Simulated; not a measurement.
Input file for the program:

Input:
```yaml
crystal:
  lattice:
    - [4.4618150694, 0.0, 0.0]
    - [0.0, 4.4618150694, 0.0]
    - [0.0, 0.0, 33.0]
  periodic: [true, true, false]
  atoms:
    - { symbol: Ba, position: [0.0, 0.5, 0.4526746538] }
    - { symbol: S, position: [0.5, 0.0, 0.4534431678] }
    - { symbol: S, position: [0.0, 0.5, 0.5465568322] }
    - { symbol: Ba, position: [0.5, 0.0, 0.5473253462] }
kpoints:
  mp_grid: { grid: [8, 8, 1] }
basis: { xc_grid: 2 }
hamiltonian:
  xc: pbe
  pseudopotentials: { kind: paw }
scf:
  occupations: { method: gaussian, width: 0.01 }
relax:
  f_tol: 0.002
  max_steps: 80
  cell: { stress_2d_tol: 0.01 }
output:
  eigenvalues: true
```

Output (shortened):

```
Pseudopotential: Ba, paw, valence charge 10
Pseudopotential: S, paw, valence charge 6
Functional definition: PBE
Crystal: 4 atoms, lattice volume = 656.957 Å³
Basis set: ecut = 420 eV, 12951 PW (Γ), exchange–correlation on 60×60×450 points (8 copies of the dense FFT grid, shifted against one another)
Bands: 20, of which v1, the nominal top of the filled ones, is band 16 counted from 1 (15 counted from 0)
Symmetry: 16 space group operations
Space group: P4/nmm (ITA 129), of the structure as read, at distance tolerance 8.7e-5 Å
k-points: 15 of 64
SCF iter   1: F=—  HF=-13710.998630 eV  |F-HF|=—  |Δ(HF+E_count)|=         —  Δρ=2.97e-4  dr2=8.73e-4  ethr=1.77e-3  ⟨swp⟩=18.8  Hψ=3195  notcnv=0
preconditioner: auto → Resta (q_TF=auto, 1.649 Å⁻¹)
SCF iter   2: F=—  HF=-13711.001024 eV  |F-HF|=—  |Δ(HF+E_count)|=   2.39e-3  Δρ=1.51e-4  dr2=1.83e-4  ethr=2.73e-6  ⟨swp⟩=5.7  Hψ=1185  notcnv=0
SCF iter   3: F=—  HF=-13711.001849 eV  |F-HF|=—  |Δ(HF+E_count)|=   8.25e-4  Δρ=5.00e-5  dr2=2.93e-5  ethr=5.71e-7  ⟨swp⟩=5.0  Hψ=724  notcnv=0
SCF iter   4: F=—  HF=-13711.001918 eV  |F-HF|=—  |Δ(HF+E_count)|=   6.90e-5  Δρ=1.77e-5  dr2=3.89e-6  ethr=9.16e-8  ⟨swp⟩=3.5  Hψ=708  notcnv=0
SCF iter   5: F=—  HF=-13711.001923 eV  |F-HF|=—  |Δ(HF+E_count)|=   5.35e-6  Δρ=7.18e-6  dr2=5.12e-7  ethr=1.22e-8  ⟨swp⟩=3.9  Hψ=661  notcnv=0
SCF iter   6: F=-13711.001924 eV  HF=-13711.001924 eV  |F-HF|=7.40e-8  |Δ(HF+E_count)|=   9.61e-7  Δρ=2.00e-6  dr2=8.30e-8  ethr=3.13e-10  ⟨swp⟩=13.6  Hψ=2042  notcnv=0
SCF 1 converged in 6 iterations: F = -13711.001924 eV  dr2 = 8.30e-8
relax step   1: F+E_penalty+E_count = -13711.00192412 eV  Δ(F+E_penalty+E_count) = +0.000e0 eV  max|allowed force component| = 4.208e-4 eV/Å  Δτ_max = 0.0000 Å  P = +0.001 N/m  Ω = 656.957 Å³  fix = [c, alpha, beta]  reactions: c +0.000 N/m  (6 SCF iters, dr2 …
Crystal: 4 atoms, lattice volume = 656.957 Å³
iter 1 solved again at ethr=4.11e-7 eV; its pass at ethr=3.10e-3 eV (dr2=1.32e-4 eV) is discarded
SCF iter   1: F=—  HF=-13711.001883 eV  |F-HF|=—  |Δ(HF+E_count)|=         —  Δρ=2.31e-6  dr2=9.78e-8  ethr=4.11e-7  ⟨swp⟩=5.6  Hψ=4607  notcnv=0
preconditioner: auto → Resta (q_TF=auto, 1.649 Å⁻¹)
SCF iter   2: F=—  HF=-13711.001924 eV  |F-HF|=—  |Δ(HF+E_count)|=   4.12e-5  Δρ=1.03e-6  dr2=1.59e-8  ethr=3.06e-10  ⟨swp⟩=4.3  Hψ=922  notcnv=0
SCF iter   3: F=—  HF=-13711.001924 eV  |F-HF|=—  |Δ(HF+E_count)|=   1.61e-8  Δρ=4.99e-7  dr2=1.71e-9  ethr=4.97e-11  ⟨swp⟩=3.1  Hψ=565  notcnv=0
SCF iter   4: F=—  HF=-13711.001924 eV  |F-HF|=—  |Δ(HF+E_count)|=   1.80e-8  Δρ=1.91e-7  dr2=2.94e-10  ethr=5.36e-12  ⟨swp⟩=2.7  Hψ=604  notcnv=0
SCF iter   5: F=—  HF=-13711.001924 eV  |F-HF|=—  |Δ(HF+E_count)|=  2.55e-11  Δρ=7.09e-8  dr2=3.75e-11  ethr=9.20e-13 (applied; sched 1.00e-12)  ⟨swp⟩=3.4  Hψ=654  notcnv=0
SCF iter   6: F=—  HF=-13711.001924 eV  |F-HF|=—  |Δ(HF+E_count)|=  1.27e-11  Δρ=4.30e-8  dr2=1.31e-11  ethr=1.17e-13 (applied; sched 1.00e-12)  ⟨swp⟩=2.9  Hψ=578  notcnv=0
SCF iter   7: F=-13711.001924 eV  HF=-13711.001924 eV  |F-HF|=1.46e-11  |Δ(HF+E_count)|=  5.64e-11  Δρ=3.75e-9  dr2=9.05e-14  ethr=1.00e-12  ⟨swp⟩=7.7  Hψ=2157  notcnv=0
SCF 2 converged in 7 iterations: F = -13711.001924 eV  dr2 = 9.05e-14
relax step   2: F+E_penalty+E_count = -13711.00192418 eV  Δ(F+E_penalty+E_count) = -5.049e-8 eV  max|allowed force component| = 2.182e-4 eV/Å  Δτ_max = 0.0000 Å  P = +0.001 N/m  Ω = 656.957 Å³  fix = [c, alpha, beta]  reactions: c +0.000 N/m  stress off …
basis re-selected at this cell: Δ(F+E_penalty+E_count) = -5.049e-8 eV, ΔP =  0.000 N/m vs the last step
the relaxation is at rest under the 16 symmetry operations that the run kept from its start: a minimum is not shown …
SCF converged after 7 iterations
Free energy (F): -13711.001924 eV
Harris-Foulkes:  -13711.001924 eV  (|F-HF|=1.46e-11)
Internal energy: -13711.001924 eV  (E = F + TS)
E sigma→0 (E₀):  -13711.001924 eV
Fermi energy:    -2.925652 eV
--- Per-component energies (eV) ---
  E_band       = -422.370963
  E_kinetic    = 551.775427
  E_local      = -30382.976484  (includes V_loc(G=0)·N_el)
  E_nonlocal   = 170.422338
  E_hartree    = 14884.333784
  E_xc         = -532.595269
  E_vxc        = -448.862747  (∫ρ·V_xc dr)
  E_paw        = -11652.216456  (= ΣΔE_a)
  E_vpaw       = -81.397057  (= ΣTr[D̂ρ^β])
  E_aug_tail   = 0.000000  (compensation charges beyond the density's cutoff)
  E_ewald      = 13250.254735
  E_smearing   =  0.000000  (= −TS)
  E_closure    = 0.000000  (closes the sum)
  Σ components = -13711.001924   (vs F -13711.001924, Δ=0.00e0)
  [band-id]    e_kinetic+e_local+e_nonlocal+2·e_hartree+e_vxc+e_vpaw+e_augmentation_tail = -422.370955   (vs E_band -422.370963, Δ=7.94e-6)
--- Forces (eV/Å), atoms counted from 1 ---
  atom   1  Ba     0.00000000     0.00000000     0.00018049
  atom   2  S      0.00000000     0.00000000    -0.00021821
  atom   3  S      0.00000000     0.00000000     0.00021821
  atom   4  Ba     0.00000000     0.00000000    -0.00018049
  max |Σ_I F_I| component: 0.0 eV/Å
--- 2D stress c σ (N/m, compression-positive) ---
        0.000584       0.000000       0.000000
        0.000000       0.000584       0.000000
        0.000000       0.000000       0.000000
  P = ½ c Tr σ = 0.0006 N/m
--- Band table (eV; the first three rows and the last of 15) ---
  k-point 0: bands = ["-30.3371", "-30.3017", "-15.9648", "-15.6828", "-15.4994", "-15.4994", "-15.3874", "-15.3874", "-14.1300", "-14.0942", "-4.7754", "-4.7186", "-4.1749", "-4.1749", "-4.0961", "-4.0961", "-1.7553 (-1.7553°)", "-1.3243 (-1.3244°)", "-0.8445", "-0.6815"]
  k-point 1: bands = ["-30.3332", "-30.3004", "-15.9974", "-15.8180", "-15.5011", "-15.4954", "-15.4863", "-15.3824", "-13.9581", "-13.9433", "-4.8074", "-4.7918", "-4.4038", "-4.3991", "-4.3373", "-4.2830", "-1.4335 (-1.4335°)", "-1.1940 (-1.1940°)", "-0.5850", "-0.5664"]
  k-point 2: bands = ["-30.3231", "-30.2980", "-16.1275", "-16.0752", "-15.6111", "-15.5155", "-15.4525", "-15.3722", "-13.6371", "-13.6303", "-5.1573", "-5.1022", "-4.7500", "-4.6838", "-4.6655", "-4.6461", "-0.8651 (-0.8651°)", "-0.6266 (-0.6266°)", "-0.3076", "0.1523"]
  k-point 14: bands = ["-30.2861", "-30.2861", "-15.7955", "-15.7955", "-15.7644", "-15.7644", "-15.6248", "-15.6248", "-14.0706", "-14.0706", "-4.5339", "-4.5339", "-4.4999", "-4.4999", "-4.2648", "-4.2648", "-1.2245", "-1.2245", "0.7129", "0.7129"]
  ° read free of the cell's end (the report's vacuum.weakly_bound_levels)
--- Relaxed structure (1 steps of the walk, 1 accepted, 1 SCFs on fresh bases) ---
  F+E_penalty+E_count = -13711.00192418 eV   max|allowed force component| = 2.182e-4 eV/Å   (the final SCF, on the basis selected at the relaxed cell)
  cell:  # Å, volume = 656.9572 Å³
    - [4.4618150694, 0.0, 0.0]
    - [0.0, 4.4618150694, 0.0]
    - [0.0, 0.0, 33.0]
  atoms:
    - { symbol: Ba, position: [0.0, 0.5, 0.4526746538000001] }
    - { symbol: S, position: [0.5, 0.0, 0.45344316780000005] }
    - { symbol: S, position: [0.0, 0.5, 0.5465568322000001] }
    - { symbol: Ba, position: [0.5, 0.0, 0.5473253462000001] }
```

Cost: around 40 core-seconds (rough) on shared cores.

The layer was typed in or built on a layer type; whether it exists free-standing was not checked. The cell was relaxed with PBE under the symmetry of its start; whether a distortion lowers the energy is not shown. Scalar-relativistic: spin–orbit coupling is off unless named, which matters more the heavier the elements.

Potentials: the later of the program's two PAW sets.

The program is a plane-wave DFT code.
